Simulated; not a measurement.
PtAs2:
```xyz
6
Lattice="6.1581 0.0000 0.0000 0.0000 6.1581 0.0000 0.0000 0.0000 26.0000" Properties=species:S:1:pos:R:3 pbc="T T F"
Pt     0.0000     0.0000    13.0000
Pt     3.0790     3.0790    13.0000
As     0.8208     3.8998    13.0000
As     5.3373     2.2583    13.0000
As     3.8998     5.3373    13.0000
As     2.2583     0.8208    13.0000
```
Free-standing layer in the xy plane with vacuum along z and no interaction between images.

Relaxed with PBE.

Task: All from the unnamed program at the PBE level (PAW), unless another level is named. Give the electronic character.

Result: counted as metallic, but a borderline case: on the 10 × 10 × 1 mesh alone, filled and empty bands are still about 0.08 eV apart.

Task: Give the work function.

Result: 5.28 eV.

Task: Next, the gap with spin–orbit coupling?

Result: about 0.02 eV on the mesh and path, which is too small to tell from a metal: the run itself counts as metallic, and finer sampling may close the gap.

Space group P4/mbm (planar pentagonal (Cairo)-type). The layer was typed in or built on a layer type; whether it exists free-standing was not checked. It is flat by the symmetry kept. The cell was relaxed with PBE under the symmetry of its start; whether a distortion lowers the energy is not shown. No spin polarisation was allowed. A small band overlap can be real or an error of a semilocal functional. Spin–orbit coupling is left out wherever it is not named.

Potentials: the later of the program's two PAW sets.
